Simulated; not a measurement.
O3 on a (100) slab of Si (Fd-3m (No. 227)), 6 planes, outer planes Si (top) and Si (bottom), its top face closed with Cl on dimers, its bottom face closed with H, 1 a cell of 58.8 Å², relaxed and still whole (its atoms last):

```
CELL_PARAMETERS angstrom
7.66719 0.00000 0.00000
0.00000 7.66719 0.00000
0.00000 0.00000 29.39728
ATOMIC_POSITIONS crystal
Si 0.50000 0.25000 0.30041
Si 0.50000 0.75000 0.30041
Si 0.00000 0.25000 0.30041
Si 0.00000 0.75000 0.30041
Si 0.50000 0.50000 0.34652
Si 0.50000 0.00000 0.34652
Si 0.00000 0.50000 0.34652
Si 0.00000 0.00000 0.34652
Si 0.75000 0.50000 0.39263
Si 0.75000 0.00000 0.39263
Si 0.25000 0.50000 0.39263
Si 0.25000 0.00000 0.39263
Si 0.75719 0.74999 0.43660
Si 0.75735 0.24999 0.43656
Si 0.25656 0.75000 0.44083
Si 0.25658 0.24999 0.44080
Si 0.99860 0.75007 0.48523
Si 0.99868 0.24993 0.48522
Si 0.51490 0.75018 0.48511
Si 0.51502 0.24992 0.48502
Si 0.91523 0.00004 0.52627
Si 0.91526 0.49995 0.52621
Si 0.59799 0.00014 0.52617
Si 0.59805 0.49994 0.52600
H 0.31141 0.25000 0.28716
H 0.31152 0.75002 0.28710
H 0.81042 0.24997 0.28835
H 0.81052 0.75005 0.28829
H 0.59065 0.24998 0.25561
H 0.59079 0.75000 0.25564
H 0.08746 0.24998 0.25517
H 0.08759 0.75002 0.25519
Cl 0.00554 0.99947 0.59241
Cl 0.00443 0.49999 0.59250
Cl 0.50725 0.00175 0.59237
Cl 0.50742 0.49892 0.59228
O 0.45449 0.89089 0.69779
O 0.37595 0.74517 0.69337
O 0.23731 0.74180 0.66926
```

Method: DFT PBE+D3(BJ), scalar-relativistic, plane waves, PAW. Plane waves to 420 eV, a k mesh through Γ of 2×2×1 on the computed 39-atom cell and Gaussian smearing (0.05 eV); no spin polarisation. The cell repeats along c with a dipole correction in the vacuum.

It binds with 0.27 eV a molecule against the clean slab and the free molecule (no zero-point or thermal terms); its shortest contact is O–Cl 3.24 Å. Take first-order desorption with no barrier to adsorption, no reaction on the face and an assumed prefactor of 10^13 s⁻¹.

(1) How long does a molecule stay at 300 K?

(2) Where does its peak lie in a desorption experiment heated at 1 K/s?

(3) Is this physisorption or chemisorption?

Answers

(1) τ = ν⁻¹·exp(E/k_BT) with k_BT = 0.0259 eV: E/k_BT = 10.4, so τ ≈ 3×10^-9 s. At about one hit a site a second (10⁻⁶ mbar) the coverage is near τ × 1 s⁻¹, so a layer needs roughly 3×10^2 mbar.

(2) The peak obeys E/(k_B·T_p²) = (ν/β)·exp(−E/k_BT_p). Solving gives T_p ≈ 101 K (E/k_BT_p = 31.1). An error of 0.1 eV in E moves it by about 37 K, and larger molecules have larger prefactors, which lowers it.

(3) The tightest contact, O–Cl 3.24 Å, is 1.93 times the sum of covalent radii, and deformation and lateral interaction add up to -0.14 eV; about 0.03 e cross the plane between them. This is physisorption.

Wall-clock times, where recorded: PBE+D3(BJ) cell relaxation (2 atoms), 4.2 s on 2 threads; PBE+D3(BJ) single point (3 runs, 3 to 39 atoms), 2.1 to 17 s each on 4 threads; PBE+D3(BJ) relaxation (4 runs, 3 to 39 atoms), 16 s to 13 min each on 4 threads. They ran on various AMD EPYC and Intel Xeon processors. Launch command of the longest: `dft run input.yaml --threads 4 --pin off --max-ram 10240MiB --backend cpu --events-out ev --progress --plain --runs-dir out`. The times give a sense of scale, and aren't a controlled comparison. The hosts were shared, so the times are rough. The program was a development build.
